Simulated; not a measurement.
The relaxed structure here is a generated cell of AlNi: the first start was made by a random draw of sites in a space group, and the end was not matched to a known phase here, so it may be hypothetical. Known forms of AlNi include space group No. 221.

A relaxed structure of AlNi. Space group P6mm (No. 183). Level of theory: r2SCAN (plane waves to 500 eV, PAW, scalar-relativistic).

```cif
data_Al4Ni4
_chemical_formula_sum 'Al4 Ni4'
_space_group_name_H-M_alt 'P6mm'
_space_group_IT_number 183
_space_group_name_Hall 'P 6 -2'
_cell_length_a 4.76762
_cell_length_b 4.76762
_cell_length_c 6.53330
_cell_angle_alpha 90.000
_cell_angle_beta 90.000
_cell_angle_gamma 120.000
loop_
_atom_site_label
_atom_site_type_symbol
_atom_site_symmetry_multiplicity
_atom_site_Wyckoff_symbol
_atom_site_fract_x
_atom_site_fract_y
_atom_site_fract_z
_atom_site_occupancy
Al1 Al 2 b 0.33333 0.66667 0.27806 1
Al2 Al 2 b 0.33333 0.66667 0.88043 1
Ni1 Ni 3 c 0.50000 0.50000 0.58111 1
Ni2 Ni 1 a 0.00000 0.00000 0.45601 1
```

```yaml
volume_per_atom: 16.08 Å³
band_gap: zero (metallic)
Density of states at the Fermi level: about 0.87 states/eV/atom (0.05 eV Fermi–Dirac broadening, 11×11×7 k-mesh)
magnetic_moment: net 0.15 μB/atom, ferromagnetic
shortest_distances: Ni–Ni 2.38 Å; Al–Ni 2.39 Å; Al–Al 2.60 Å
k-mesh: 11×11×7
```

Spin state reached: ferromagnetic (net 0.15 μB/atom), from parallel starting moments; other spin orders were not run from this start. r2SCAN tends to overstate moments in metals. The program's look for a lower electronic state was skipped, cut short or left open in this run.

The run could not lose the symmetry of its start: the end is stationary, and may be a saddle point rather than a minimum.
